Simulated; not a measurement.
Si:
```cif
data_Si12
_chemical_formula_sum 'Si12'
_space_group_name_H-M_alt 'P 1'
_space_group_IT_number 1
_cell_length_a 5.67949
_cell_length_b 5.67949
_cell_length_c 12.65181
_cell_angle_alpha 90.000
_cell_angle_beta 90.000
_cell_angle_gamma 140.656
loop_
_space_group_symop_operation_xyz
  'x, y, z'
loop_
_atom_site_label
_atom_site_type_symbol
_atom_site_fract_x
_atom_site_fract_y
_atom_site_fract_z
_atom_site_occupancy
Si1 Si 0.75702 0.24298 0.44510 1
Si2 Si 0.24298 0.75702 0.55490 1
Si3 Si 0.24298 0.75702 0.94510 1
Si4 Si 0.75702 0.24298 0.05490 1
Si5 Si 0.42873 0.57127 0.65720 1
Si6 Si 0.57127 0.42873 0.34280 1
Si7 Si 0.57127 0.42873 0.15720 1
Si8 Si 0.42873 0.57127 0.84280 1
Si9 Si 0.97118 0.02882 0.40936 1
Si10 Si 0.02882 0.97118 0.59064 1
Si11 Si 0.02882 0.97118 0.90936 1
Si12 Si 0.97118 0.02882 0.09064 1
```

Relaxed with PBEsol.

### Question
Give the optical modes at the zone centre with their infrared activity from DFPT, PBEsol (plane waves, PAW).

### Answer
Transverse frequencies, without the LO–TO term; a row sums one degenerate level.

| ω (cm⁻¹) | degeneracy | IR ((D/Å)²/amu) | activity | symmetry |
|---|---|---|---|---|
| 55 | 1 | 0.01 | IR-inactive | B1u |
| 63 | 1 | 0.00 | IR-inactive | Au |
| 82 | 1 | 0.00 | IR-inactive | Au |
| 84 | 1 | 0.03 | IR | B3u |
| 110 | 1 | 0.00 | IR-inactive | B2g |
| 117 | 1 | 0.00 | IR-inactive | B1g |
| 152 | 1 | 0.00 | IR-inactive | Ag |
| 156 | 1 | 0.03 | IR | B2u |
| 160 | 1 | 0.00 | IR-inactive | B3g |
| 164 | 1 | 0.00 | IR-inactive | B2u |
| 183 | 1 | 0.14 | IR | B1u |
| 244 | 1 | 0.00 | IR-inactive | B3g |
| 290 | 1 | 3.79 | IR | B1u |
| 365 | 1 | 0.00 | IR-inactive | Ag |
| 387 | 1 | 0.00 | IR-inactive | B3g |
| 397 | 1 | 0.00 | IR-inactive | Ag |
| 408 | 1 | 0.66 | IR | B2u |
| 416 | 1 | 0.01 | IR | B1u |
| 422 | 1 | 0.00 | IR-inactive | B3g |
| 427 | 1 | 0.11 | IR | B2u |
| 440 | 1 | 0.00 | IR-inactive | Ag |
| 443 | 1 | 0.00 | IR-inactive | B2g |
| 444 | 1 | 0.00 | IR-inactive | B1g |
| 455 | 1 | 0.00 | IR-inactive | B3g |
| 470 | 1 | 0.08 | IR | B3u |
| 471 | 1 | 0.00 | IR-inactive | Ag |
| 476 | 1 | 0.00 | IR-inactive | Au |
| 480 | 1 | 0.00 | IR-inactive | B1g |
| 492 | 1 | 0.00 | IR-inactive | B2g |
| 497 | 1 | 0.15 | IR | B1u |
| 505 | 1 | 0.00 | IR-inactive | B3g |
| 524 | 1 | 0.00 | IR-inactive | Ag |
| 529 | 1 | 0.05 | IR | B2u |

### Question
How high does the top mode go among those that the LO–TO term moves?

### Answer
295 cm⁻¹ for q along z.

Space group Cmcm. The workflow started from a Materials Project entry (that database holds measured and hypothetical structures alike); the Crystallography Open Database copy checked does not list it. It is not the phase usual at ambient conditions (space group No. 227). The PBEsol relaxation kept the symmetry of its start; phonons on a q-mesh show no instability.

Potentials: the earlier of the program's two PAW sets. The files were generated under PBE; for other functionals the program regenerates the frozen cores, and for LDA and PBEsol the local potential too.
